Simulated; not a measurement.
Energy against volume for Ni2Si (Co2Si type, space group Pnma)

Ni2Si (Co2Si type, space group Pnma)

```
Ni2Si
1.0
    5.01985     0.00000     0.00000
    0.00000     3.73130     0.00000
    0.00000     0.00000     7.07663
Ni Si
8 4
Direct
  0.54070   0.25000   0.79598
  0.04070   0.25000   0.70402
  0.45930   0.75000   0.20402
  0.95930   0.75000   0.29598
  0.16955   0.25000   0.06030
  0.66955   0.25000   0.43970
  0.83045   0.75000   0.93970
  0.33045   0.75000   0.56030
  0.71295   0.25000   0.11462
  0.21295   0.25000   0.38538
  0.28705   0.75000   0.88538
  0.78705   0.75000   0.61462
```

E(V) scan at fixed shape, V₀ the volume above. The atoms relax within the cell's symmetry.

All values below come from PBE (plane waves to 420 eV, PAW, scalar-relativistic). k mesh 8×10×6 (Γ-centred), Fermi-Dirac smearing 0.05 eV. The energy includes the smearing's −TS. Compression counts positive. With the shape held, the modulus is that of even scaling; a crystal free to change shape is softer. Ni2Si is run without spin polarisation. Ni2Si was relaxed with its symmetry unable to fall. Relaxed Ni2Si has the space group of a phase filed in the COD or a table of measured cells, and wasn't matched to it further. ΔE is measured from the relaxed starting cell.

```json
[
 {"V (Å³/atom)": "10.383", "ΔE (eV/atom)": "0.027", "P (GPa)": "14.1"},
 {"V (Å³/atom)": "10.516", "ΔE (eV/atom)": "0.017", "P (GPa)": "10.9"},
 {"V (Å³/atom)": "10.648", "ΔE (eV/atom)": "0.009", "P (GPa)": "7.9"},
 {"V (Å³/atom)": "10.781", "ΔE (eV/atom)": "0.004", "P (GPa)": "5.1"},
 {"V (Å³/atom)": "10.913", "ΔE (eV/atom)": "0.001", "P (GPa)": "2.4"},
 {"V (Å³/atom)": "11.046", "ΔE (eV/atom)": "0.000", "P (GPa)": "0.0"},
 {"V (Å³/atom)": "11.178", "ΔE (eV/atom)": "0.001", "P (GPa)": "-2.3"},
 {"V (Å³/atom)": "11.311", "ΔE (eV/atom)": "0.004", "P (GPa)": "-4.4"},
 {"V (Å³/atom)": "11.443", "ΔE (eV/atom)": "0.008", "P (GPa)": "-6.4"},
 {"V (Å³/atom)": "11.576", "ΔE (eV/atom)": "0.014", "P (GPa)": "-8.2"},
 {"V (Å³/atom)": "11.709", "ΔE (eV/atom)": "0.022", "P (GPa)": "-9.9"}
]
```

What the scan shows:

The pressure at the smallest volume comes out as 14.1 GPa, the energy cost of the largest compression is 27 meV/atom and the energy cost of the largest expansion is 22 meV/atom. The bulk modulus at fixed cell shape B₀ (third-order Birch-Murnaghan fit) is 196 GPa, the pressure derivative B₀′ (fit) is 4.7 and the equilibrium volume of the fit is 11.05 Å³/atom. The pressure for 5 % compression (fit) is 11.4 GPa.

(Under strain, the slope of the energy per volume gives the stress and its curvature an elastic modulus.)
